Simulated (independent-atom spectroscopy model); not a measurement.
**X-ray fluorescence of NdZn₃P₃**

Material: NdZn₃P₃, density 5.14 g/cm³ (from a DFT-relaxed cell). Calculated with the Sherman equation for a thick sample under monochromatic light: primary fluorescence only, ideal detector. Only a fixed set of main lines is modelled (Kα, Kβ; from Sc Lℓ, Lη, Lα, Lβ1-4,6,15, Lγ1-3; from Gd Mα and Mβ, which are rough), and Siegbahn partners within 80 eV are merged at their weighted mean. Lines under 1 keV or 0.3 % are left out.

Conditions: 8.048 keV photons, incidence 60°, take-off 40° from the surface.

```tsv
energy (keV)	assignment	relative intensity	depth (μm)
2.010	P Kα1,2	2.3	0.57
4.633	Nd Lℓ	3.2	2.8
5.146	Nd Lη	1.4	3.4
5.228	Nd Lα1,2	100.0	3.5
5.722	Nd Lβ1	63.0	4.0
5.723	Nd Lβ4	6.8	4.0
5.829	Nd Lβ3	10.5	4.1
5.893	Nd Lβ6	1.1	4.2
6.090	Nd Lβ2,15	20.9	4.4
6.604	Nd Lγ1	9.7	3.6
6.894	Nd Lγ2,3	3.4	3.4
```

The depth is the 1/e sampling depth of each line in this geometry.

No peak is listed for Zn: its lines are not excited, lie outside the range or fall under the cut.
